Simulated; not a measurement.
Given:

Starting cell, As (A7 type, space group R-3m):

```xyz
2
Lattice="1.8729 1.0813 3.2512 -1.8729 1.0813 3.2512 0.0000 -2.1626 3.2512" Properties=species:S:1:pos:R:3 pbc="T T T"
As     0.0000     0.0000     2.2703
As     0.0000     0.0000     7.4835
```

In this cell atom 2 (As, nearest neighbour As at 2.518 Å; its periodic images, 3.7 Å or more away, move with it) is moved by s along Cartesian z, unit vector (0.000, 0.000, 1.000); all other atoms and the cell stay fixed.

The numbers are results of PBEsol-D3(BJ) (plane waves to 420 eV, PAW, scalar-relativistic), not measurements. k mesh 12×12×12 (Γ-centred), Fermi-Dirac smearing 0.05 eV. E stands for the smeared free energy. With partly filled bands, energies and forces of such displacements shift with the k mesh and the smearing. As was relaxed with its symmetry unable to fall. The PAW data are the program's earlier set. The zero of ΔE is the undisplaced structure.

The scan covers s from -0.250 to 0.250 Å in 11 points.

**Question.** Within the scanned range, does the energy show one well or two?

**Answer.** One well, with its minimum at or next to zero displacement. The scan ends too early to show the whole line: further along -z the atom passes the midpoint between its neighbouring layers, and beyond it lies an equivalent well, in which short and long bonds have swapped. The full line is thus a double well, as expected for the Peierls-distorted A7 structure.

**Question.** Is the energy the same for displacements of ±0.250 Å, and if not, which side lies higher?

**Answer.** Not even: the positive side lies higher at ±0.250 Å. With its periodic images moving along, the atom's site symmetry in this cell is 3m.

**Question.** What force acts on the atom along the line at s = -0.250 Å?

**Answer.** 0.504 eV/Å.

**Question.** With two atoms in the cell this is the zone-centre optical mode. What wavenumber follows?

**Answer.** 230 cm⁻¹.

(A displaced cell: forces are minus the slopes of the energy, force constants its curvatures, and phonons follow from these.)
